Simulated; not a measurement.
Monolayer Ta2NS2 (M2XT2 MXene (fcc sites)-type, P-3m1 in the vacuum cell, 5 atoms) under equal strain ε along x and y, atoms relaxed, r²SCAN+D4 in a plane-wave PAW code. Strained cells keep size and symmetry, so buckling is not allowed; words on stability below refer to the unstrained layer.

```csv
ε (%),tension xx (N/m)
-4,-12.63
-2,?
0,0.00
2,5.08
4,9.55
```

Fit the shown tensions and predict the withheld one.

A parabola gives σ = -0.03 + 277.0ε + (-944)ε² N/m, whose slope estimates C11 + C12. At ε = -0.02 that is -5.95 N/m. The run itself gave -5.92 N/m.

The layer was typed in or built on a layer type; whether it exists free-standing was not checked. The r²SCAN+D4 relaxation kept the symmetry of its start; whether a distortion lowers the energy is not shown. The workflow began spin-polarised and lost its moments. Spin–orbit coupling is left out wherever it is not named.

Potentials: the later of the program's two PAW sets.
